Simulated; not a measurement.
YTaN₃:
```yaml
crystal:
  lattice:
    - [2.81673, 1.62624, 4.72751]
    - [-2.81673, 1.62624, 4.72751]
    - [0.00000, -3.25248, 4.72751]
  atoms:
    - { symbol: Y, position: [0.52139, 0.52139, 0.52139] }
    - { symbol: Y, position: [0.02139, 0.02139, 0.02139] }
    - { symbol: Ta, position: [0.79255, 0.79255, 0.79255] }
    - { symbol: Ta, position: [0.29255, 0.29255, 0.29255] }
    - { symbol: N, position: [0.96082, 0.14129, 0.56564] }
    - { symbol: N, position: [0.56564, 0.96082, 0.14129] }
    - { symbol: N, position: [0.14129, 0.56564, 0.96082] }
    - { symbol: N, position: [0.06564, 0.64129, 0.46082] }
    - { symbol: N, position: [0.64129, 0.46082, 0.06564] }
    - { symbol: N, position: [0.46082, 0.06564, 0.64129] }
```

Relaxed with PBE. Special points in fractions of this cell's reciprocal vectors: Γ (0.000, 0.000, 0.000); T (0.500, 0.500, 0.500); H2 (0.754, 0.246, 0.500); H0 (0.500, -0.246, 0.246); L (0.500, 0.000, 0.000); S0 (0.373, -0.373, 0.000); S2 (0.627, 0.000, 0.373); F (0.500, 0.000, 0.500).

### Question
List the band energies nearest the Fermi level at these points for PBE (plane waves, PAW).

### Answer
In eV from the Fermi level; about four levels below and three above (degenerate sets whole), none deeper than 8.9 eV; points with the same levels are listed once.

```csv
k,below,above
Γ,-1.06 -0.62 -0.62 -0.48,0.05 0.05 0.14
T,-0.57 -0.57 -0.57 -0.57 -0.40 -0.40,4.00 4.00 4.00 4.00
H2,-0.39 -0.39 -0.15 -0.15,3.12 3.12 4.07 4.07
L,-0.72 -0.72 -0.45 -0.45,0.13 0.13 2.97 2.97
S0,-0.82 -0.69 -0.55 -0.16,0.24 2.64 3.24
F,-1.23 -1.00 -0.58 -0.26,0.08 0.21 2.53
```

Space group R3c. The start of the workflow was typed in or built on a structure type; neither database checked (COD, Materials Project) lists it. Whether it is the stable phase at ambient conditions was not checked. The cell was relaxed with PBE under the symmetry of its start; its stability against distortions is not shown here. The run is not spin-polarised. Spin–orbit coupling is left out wherever it is not named.

Potentials: the earlier of the program's two PAW sets.
